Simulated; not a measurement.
## Stress against strain in TiO₂

```
CELL_PARAMETERS angstrom
4.59400 0.00000 0.00000
0.00000 4.59400 0.00000
0.00000 0.00000 2.95900
ATOMIC_POSITIONS crystal
Ti 0.00000 0.00000 0.00000
Ti 0.50000 0.50000 0.50000
O 0.30600 0.30600 0.00000
O 0.19400 0.80600 0.50000
O 0.69400 0.69400 0.00000
O 0.80600 0.19400 0.50000
```

Atoms are numbered in the order listed.

Conventional cell: a = 4.594 Å, b = 4.594 Å, c = 2.959 Å, α = 90.00°, β = 90.00°, γ = 90.00°. Ti (atom 1) is surrounded by 6 O at 1.94 to 1.99 Å. Around O (atom 3) lie 3 Ti at 1.94 to 1.99 Å.

The cell comes from COD entry 9007432, which wasn't checked; take it as a given geometry.

Level of theory: DFT, LDA, all-electron LAPW, scalar-relativistic.

Numerical set-up: a Γ-centred 7×7×10 k mesh, Fermi–Dirac smearing of 0.05 eV, basis error target 0.5 meV/atom, no spin polarisation.

The strain is applied along the Cartesian axes of the cell as listed (the other components stay zero). Fractional coordinates are held (clamped ions).

σ is the change of stress from the unstrained cell, whose pressure is -7.70 GPa (positive in compression); in σ tension is positive, so slopes are stress–strain coefficients at that pressure.

Only quantities that a quadratic follows smoothly over the whole series are listed; rougher ones are left out.

| εzz | σzz (GPa) | σxx (GPa) |
| --- | --- | --- |
| -0.0300 | -16.70 | -5.36 |
| -0.0200 | -10.71 | -3.47 |
| -0.0100 | -5.15 | -1.69 |
| 0.0000 | 0.00 | 0.00 |
| 0.0100 | 4.76 | 1.60 |
| 0.0300 | 13.21 | 4.54 |

Fit the series and read off the stiffness at zero strain.

Least-squares fits y = p0 + p1 x + p2 x² to the rows give σzz (GPa): p1 = 498, p2 = -1900; σxx (GPa): p1 = 165, p2 = -460. So C33 = 498 GPa and C13 = 165 GPa, for these axes.

One run, at εzz = 0.0200, is withheld. Predict its row.

The fits give 9.19, 3.12; the run gave 9.16, 3.11.

Cost: 7 timed runs behind this (inputs of 6 atoms) needed 29 s to 1.8 min of wall time each (median 67 s), on 2 threads of Arm Neoverse V1 or Intel Xeon 6975P-C (Granite Rapids). Launch command: `dft run input.yaml --threads 2 --pin off --max-ram 8192MiB --backend cpu --events-out ev --progress --plain --runs-dir out`. The hosts were shared, and the program was a development build.
